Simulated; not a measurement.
ZrB2 (P6/mmm), relaxed and computed with several functionals (plane waves, PAW).

```tsv
functional	a (Å)	c (Å)	V (Å³/atom)	ΔH_f (eV/atom)	B₀ by P(V) fit (GPa)	K_Hill (GPa)	G_Hill (GPa)	highest Γ mode, no LO–TO term (cm⁻¹)	Θ_D (K)
r²SCAN	3.167	3.552	10.28	-1.07	242	243	239	776	941
LDA	3.133	3.489	9.88	-1.08	260	261	251	795	959
PBEsol	3.155	3.507	10.08	-1.08	250	250	244	786	947
PBE	…	…	…	…	…	…	…	…	…
```

Task: Complete the blanks.

Result: 
- PBE, a (Å): 3.171
- PBE, c (Å): 3.542
- PBE, V (Å³/atom): 10.28
- PBE, ΔH_f (eV/atom): -1.02
- PBE, B₀ by P(V) fit (GPa): 238
- PBE, K_Hill (GPa): 238
- PBE, G_Hill (GPa): 232
- PBE, highest Γ mode, no LO–TO term (cm⁻¹): 766
- PBE, Θ_D (K): 927

All cells were relaxed under the symmetry of their starts (and spin orders); stability against distortions was not tested throughout. Rows with no word on spin ran without spin polarisation. Spin–orbit coupling is left out wherever it is not named.

Potentials: the later of the program's two PAW sets.

The program is a plane-wave DFT code.

Formation energies count from the lowest solids of the elements computed at the same level, not from gases.
